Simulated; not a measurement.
Computed properties of MgCu$_{3}$H

MgCu3H:
```yaml
crystal:
  lattice:
    - [3.77983, 0.00000, 0.00000]
    - [0.00000, 3.77983, 0.00000]
    - [0.00000, 0.00000, 3.77983]
  atoms:
    - { symbol: Mg, position: [0.00000, 0.00000, 0.00000] }
    - { symbol: Cu, position: [0.50000, 0.50000, 0.00000] }
    - { symbol: Cu, position: [0.50000, 0.00000, 0.50000] }
    - { symbol: Cu, position: [0.00000, 0.50000, 0.50000] }
    - { symbol: H, position: [0.50000, 0.50000, 0.50000] }
```

Space group Pm-3m (No. 221), anti-perovskite; conventional cell a = b = c = 3.7798 Å, α = β = γ = 90.00°.

Method: plane-wave PAW PBEsol. Structure relaxed to zero pressure with the same functional. Other levels are named where they apply.

**Cell and energy**

| Item | Result |
|---|---|
| Volume per atom | 10.80 Å³ |
| Density | 6.64 g/cm³ |
| Formation energy from the elements (no fitted shifts) | 35 meV/atom |

**Electronic structure**

| Property | Result |
|---|---|
| Electronic character | metallic (no gap) |
| Density of states at the Fermi level | 0.23 states/eV per atom (mean over ±0.08 eV) |

**Mechanics**

| Property | Result |
|---|---|
| Bulk modulus (Birch–Murnaghan fit) | 117 GPa |
| Pressure derivative B′ | 4.6 |
| Elastic constants (relaxed ions, GPa) | C11 = 148, C12 = 102, C44 = 69.1 |
| Mechanical stability | stable (all eigenvalues of C positive) |
| Hill bulk and shear moduli | 117 and 44.7 GPa |
| Young's modulus | 119 GPa |
| Poisson's ratio | 0.33 |
| Debye temperature from the elastic constants | 392 K |

**Phonons**

| Item | Value |
|---|---|
| Highest zone-centre frequency | 52.8 meV |
| Zone-centre stability | no imaginary mode at Γ |

The start of the workflow was typed in or built on a structure type; neither database checked (COD, Materials Project) lists it. Whether it is the stable phase at ambient conditions was not checked. Symmetry was held in the PBEsol relaxation. No spin polarisation was allowed. As this level gives no gap, shear constants depend on the k-mesh and smearing (Fermi–Dirac, 0.1 eV here). As this level gives no gap, phonon frequencies hold no LO–TO term and depend on the k-mesh and smearing (Fermi–Dirac, 0.1 eV here). The references are the lowest solids computed at this level, not always the standard phases (solids in place of the gases).

Potentials: the earlier of the program's two PAW sets. The files were generated under PBE; for other functionals the program regenerates the frozen cores, and for LDA and PBEsol the local potential too.
